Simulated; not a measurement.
GaP (zinc blende, space group No. 216) at seven volumes, r²SCAN in a plane-wave PAW code, scaled uniformly. One row is withheld.

```
V (Å³/atom)  P (GPa)  gap on the k-mesh (eV)
-----------  -------  ----------------------
18.428         10.16                    1.66
19.035          6.22                    1.73
19.643          2.86                    1.80
20.250          0.00                    1.85
20.858         -2.43                    1.90
21.465         -4.50                    1.85
22.073             ?                       ?
```

Q: Fit the shown pressures and predict the withheld one.

A: P = (3/2)B₀(x^(7/2) − x^(5/2))[1 + (3/4)(B′ − 4)(x − 1)] with x = (V₀/V)^(2/3). Least squares on the six rows gives V₀ = 20.251 Å³/atom, B₀ = 87.7 GPa, B′ = 4.34. At V = 22.073, x = 0.9442 and P = -6.27 GPa. The run itself gave -6.24 GPa.

Q: Do the same for the gap.

A: A parabola in y = ln(V/V₀) gives E_g = 1.85 + (1.0)y + (-12)y² eV; at y = 0.0862 that is 1.85 eV. The run gave 1.61 eV, so one smooth curve does not hold; the edges may move to other bands or points.

Space group F-43m (zinc blende). The cell was relaxed with r²SCAN under the symmetry of its start. Spin–orbit coupling is left out wherever it is not named.

Potentials: the later of the program's two PAW sets.
